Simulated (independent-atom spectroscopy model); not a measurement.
Model calculation of the refractive index n = 1 − δ + i β from Henke atomic scattering factors, independent atoms; the tables cover 30 eV to 30 keV.

The intended calculation: CePIr, density 10.329 g/cm³, photon energy 1486.7 eV.

Question: The run returned δ = 5.915e-05 and β = 2.186e-05. What was wrong with the input?

Answer: The density was typed ten times too small, and δ and β scale with it. The sound input gives δ = 5.915e-04 and β = 2.186e-04. The typed input was:

```yaml
formula: CePIr
density: 1.0329   # g/cm3
photon_energy: 1486.7   # eV
```
